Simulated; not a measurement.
NaBi (L1₀ or tetragonal B2, P4/mmm) under volume change, PBE in a plane-wave PAW code, shape and atoms relaxed at each volume.

```csv
V (Å³/atom),E − E(relaxed) (meV/atom),P (GPa)
26.418,25.2,3.36
27.289,___,___
28.160,___,___
29.031,0.0,0.00
29.902,2.2,-0.80
30.772,8.5,-1.48
31.643,18.2,-2.07
```

Some entries are withheld; supply them.


- 27.289, E − E(relaxed) (meV/atom): 10.6
- 27.289, P (GPa): 2.05
- 28.160, E − E(relaxed) (meV/atom): 2.5
- 28.160, P (GPa): 0.95

What does a third-order Birch–Murnaghan fit give for V₀, B₀ and B′?

V₀ = 29.03 Å³/atom, B₀ = 29.0 GPa, B′ = 4.4.

The workflow started from a Materials Project entry (that database holds measured and hypothetical structures alike); the Crystallography Open Database copy checked does not list it. With Na and Bi taken as one species the cell has the higher symmetry Fm-3m, so it may be an ordered model of a mixed-site phase. Whether it is the stable phase at ambient conditions was not checked. Symmetry was held in the PBE relaxation; of distortions, only those at the zone centre were tested. Spin–orbit coupling is left out wherever it is not named.

Potentials: the later of the program's two PAW sets.
